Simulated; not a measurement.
The relaxed structure here is a generated cell of Pt: the first start was made by placing the elements on the sites of a structure type, and the end was not matched to a known phase here, so it may be hypothetical. Known forms of Pt include space group No. 225.

A relaxed structure of Pt. Computed with r2SCAN (plane waves to 500 eV, PAW, scalar-relativistic).

```
CELL_PARAMETERS angstrom
      2.76094     0.00000     0.00000
     -1.38047     2.39105     0.00000
      0.00000     0.00000     9.29302
ATOMIC_POSITIONS crystal
  Pt 0.00000 0.00000 0.00000
  Pt 0.00000 0.00000 0.50000
  Pt 0.66667 0.33333 0.75000
  Pt 0.33333 0.66667 0.25000
```

Q: Find the space group and the Wyckoff positions (tolerance 0.01 Å).

A: Space group P6₃/mmc (No. 194); a = b = 2.761 Å, c = 9.293 Å, α = β = 90.00°, γ = 120.00°

| atom | site | symmetry | x | y | z |
|---|---|---|---|---|---|
| Pt | 2a | -3m. | 0.0000 | 0.0000 | 0.0000 |
| Pt | 2c | -6m2 | 0.3333 | 0.6667 | 0.2500 |

This is the AFLOW prototype A_hP4_194_ac (A3', as in La).

Q: Give the shortest distances between elements (the closest pairs, up to four, under 3.6 Å).

A: Pt–Pt 2.76 Å.

| Property | Value |
|---|---|
| Volume per atom | 15.34 Å³ |
| Density | 21.12 g/cm³ |
| Band gap | zero (metallic) |
| Density of states at the Fermi level | about 1.8 states/eV/atom (0.05 eV Fermi–Dirac broadening, 19×19×5 k-mesh) |

No spin polarisation in the result.

The run could not lower the symmetry of its start; a shaken copy of this end point relaxes with r2SCAN to I4/mmm (No. 139), 0.04 eV/atom lower.
